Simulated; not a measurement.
Starting cell, EuO (rock salt):

```xyz
2
Lattice="0.0000 2.5308 2.5308 2.5308 0.0000 2.5308 2.5308 2.5308 0.0000" Properties=species:S:1:pos:R:3 pbc="T T T"
O      0.0000     0.0000     0.0000
Eu     2.5308     2.5308     2.5308
```

Two-dimensional scan of atom 1 (O, nearest neighbour Eu at 2.531 Å; its periodic images, 3.6 Å or more away, move with it): u runs along (0.707, 0.707, 0.000), v along (0.000, 0.000, 1.000) (Cartesian). Cell and other atoms are fixed.

Level of theory: PBE (plane waves to 420 eV, PAW, scalar-relativistic). k mesh 13×13×13 (Γ-centred), Fermi-Dirac smearing 0.05 eV. Compression counts positive. Points where atoms come too close for the PAW data are left out (x in tables, blank in figures). With partly filled bands, energies and forces of such displacements shift with the k mesh and the smearing. EuO is run spin-polarised and with no Hubbard U. EuO was relaxed with its symmetry unable to fall. Relaxed EuO ends ferromagnetic. Other magnetic orders were not checked, so this need not be the ground state. The filling of the f shell was not checked against other fillings, so treat energies with care. The last digit holds for this mesh only.

Changes of P (GPa) from the point u = 0.000 Å, v = 0.000 Å when one coordinate moves alone (two changes are said to add if the coupling is within 5 % of the smaller one, nearly so within 20 %):

| point | change |
|---|---|
| u = 0.000 Å, v = -0.280 Å | 3.35 |
| u = -0.840 Å, v = 0.000 Å | 26.88 |
| u = -0.560 Å, v = 0.000 Å | 12.10 |
| u = -0.280 Å, v = 0.000 Å | 3.24 |
| u = 0.280 Å, v = 0.000 Å | 3.24 |
| u = 0.560 Å, v = 0.000 Å | 12.10 |
| u = 0.840 Å, v = 0.000 Å | 26.88 |
| u = 0.000 Å, v = 0.280 Å | 3.35 |

Problem. Do the two effects add at u = 0.840 Å, v = -0.280 Å? Give the computed change.

Solution. The sum of the single changes is 26.88 + (3.35) = 30.23; the calculation gives 26.59, so the coupling contributes -3.64 (over 20 % of the smaller single change, not additive).

Problem. Do the two effects add at u = 0.280 Å, v = -0.280 Å? Give the computed change.

Solution. The sum of the single changes is 3.24 + (3.35) = 6.59; the calculation gives 6.01, so the coupling contributes -0.58 (under 20 % of the smaller single change, nearly additive).

Problem. Do the two effects add at u = 0.560 Å, v = 0.280 Å? Give the computed change.

Solution. The sum of the single changes is 12.10 + (3.35) = 15.45; the calculation gives 13.71, so the coupling contributes -1.74 (over 20 % of the smaller single change, not additive).

(For displaced atoms, the force is minus the slope of the energy, and its curvature is a force constant, which sets phonon frequencies.)
